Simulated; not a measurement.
A starting guess for La:

```xyz
4
Lattice="3.7700 0.0000 0.0000 -1.8850 3.2649 0.0000 0.0000 0.0000 12.1300" Properties=species:S:1:pos:R:3 pbc="T T T"
La     0.0000     0.0000     0.0000
La     0.0000     0.0000     6.0650
La     0.0000     2.1766     3.0325
La     1.8850     1.0883     9.0975
```

Q: What pressure does plane-wave PAW PBEsol find here?

A: -2.1 GPa.

Q: Cell and atoms are relaxed under the start's symmetry. What changes?

A: The volume shrinks by 8.7 % and the energy changes by -22 meV/atom; space group P6_3/mmc. Structure at the end of this first relaxation, on a coarse k-mesh:
```xyz
4
Lattice="3.6666 0.0000 0.0000 -1.8333 3.1754 0.0000 0.0000 0.0000 11.7114" Properties=species:S:1:pos:R:3 pbc="T T T"
La     0.0000     0.0000     0.0000
La     0.0000     0.0000     5.8557
La     0.0000     2.1169     2.9278
La     1.8333     1.0585     8.7835
```

Symmetry was held in the PBEsol relaxation. Spin–orbit coupling is left out wherever it is not named.

Potentials: the later of the program's two PAW sets.
